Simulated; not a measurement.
Question: KNbO3 in space group P4mm (No. 99; Nb on 1b, K on 1a, O on 1b, O on 2c) is relaxed with the unnamed program at the PBEsol level (PAW). What lattice parameters of the conventional cell result?

Answer: a = 3.969 Å, c = 4.067 Å.

Question: Give the free coordinates with the occupied sites.

Answer: In one choice of origin and axes:

| atom | site | symmetry | x | y | z |
|---|---|---|---|---|---|
| Nb | 1b | 4mm | 0.5000 | 0.5000 | 0.4485 |
| K | 1a | 4mm | 0.0000 | 0.0000 | 0.9336 |
| O | 1b | 4mm | 0.5000 | 0.5000 | 0.9058 |
| O | 2c | 2mm. | 0.0000 | 0.5000 | 0.4090 |

Question: Is it a metal or does it have a gap at this level?

Answer: A gap of 1.57 eV, indirect.

This is a known high-temperature phase of the composition, computed here at zero pressure and temperature. Symmetry was held in the PBEsol relaxation; whether a distortion lowers the energy is not shown. The run is not spin-polarised. Spin–orbit coupling is left out wherever it is not named.

Potentials: the later of the program's two PAW sets.
